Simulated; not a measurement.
RuS2 in space group Pa-3 (No. 205; Ru on 4a, S on 8c) under volume change, PBEsol (plane waves, PAW), atoms relaxed at each volume in a fixed cubic cell.

```csv
V (Å³/atom),E − E(relaxed) (meV/atom),P (GPa),gap on the k-mesh (eV)
13.178,(withheld),(withheld),(withheld)
13.612,(withheld),(withheld),(withheld)
14.047,8.5,6.48,0.48
14.481,0.0,0.00,0.49
14.916,7.6,-5.43,0.51
15.350,28.7,-9.99,0.51
15.784,61.1,-13.79,0.50
```

### Question
What belongs in the gaps?

### Answer

- 13.612, E − E(relaxed) (meV/atom): 36.2
- 13.612, P (GPa): 14.19
- 13.612, gap on the k-mesh (eV): 0.48
- 13.178, E − E(relaxed) (meV/atom): 86.8
- 13.178, P (GPa): 23.38
- 13.178, gap on the k-mesh (eV): 0.46

### Question
What does a third-order Birch–Murnaghan fit give for V₀, B₀ and B′?

### Answer
V₀ = 14.48 Å³/atom, B₀ = 197 GPa, B′ = 4.8.

The cell was relaxed with PBEsol under the symmetry of its start. The run is not spin-polarised. Scalar-relativistic: spin–orbit coupling is off unless named, which matters more the heavier the elements.

Potentials: the later of the program's two PAW sets.
